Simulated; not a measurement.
The relaxed structure here is a generated cell of InAgTe2: the first start was made by a random draw of sites in a space group, and the end was not matched to a known phase here, so it may be hypothetical.

One stationary structure of InAgTe$_{2}$. All values below come from PBEsol (plane waves to 420 eV, PAW, scalar-relativistic).

```cif
data_Ag2In2Te4
_chemical_formula_sum 'Ag2 In2 Te4'
_space_group_name_H-M_alt 'P 1'
_space_group_IT_number 1
_cell_length_a 6.03658
_cell_length_b 6.03658
_cell_length_c 7.28243
_cell_angle_alpha 90.000
_cell_angle_beta 90.000
_cell_angle_gamma 90.000
loop_
_space_group_symop_operation_xyz
  'x, y, z'
loop_
_atom_site_label
_atom_site_type_symbol
_atom_site_fract_x
_atom_site_fract_y
_atom_site_fract_z
_atom_site_occupancy
Ag1 Ag 0.50000 0.50000 0.25000 1
Ag2 Ag 0.50000 0.50000 0.75000 1
In1 In 0.00000 0.00000 0.75000 1
In2 In 0.00000 0.00000 0.25000 1
Te1 Te 0.24490 0.26516 0.50000 1
Te2 Te 0.75510 0.73484 0.50000 1
Te3 Te 0.26516 0.75510 0.00000 1
Te4 Te 0.73484 0.24490 0.00000 1
```

Determine the symmetry and give the standard cell with its independent sites.

Space group P4₂/m (No. 84); a = 6.0366 Å, b = 6.0366 Å, c = 7.2824 Å, α = 90.00°, β = 90.00°, γ = 90.00°

```
atom  site  symmetry       x       y       z
----  ----  --------  ------  ------  ------
Ag      2f      -4..  0.5000  0.5000  0.2500
In      2e      -4..  0.0000  0.0000  0.2500
Te      4j       m..  0.7348  0.2449  0.0000
```

Give the shortest distances between elements (the closest pairs, up to four, under 3.6 Å).

Ag–Te 2.77 Å; In–Te 2.84 Å.

Volume per atom: 33.17 Å³
Band gap: zero (metallic)
Density of states at the Fermi level: about 0.44 states/eV/atom (0.05 eV Fermi–Dirac broadening, 8×8×7 k-mesh)

No spin polarisation in the result.

The run could not lose the symmetry of its start: the end is stationary, and may be a saddle point rather than a minimum.
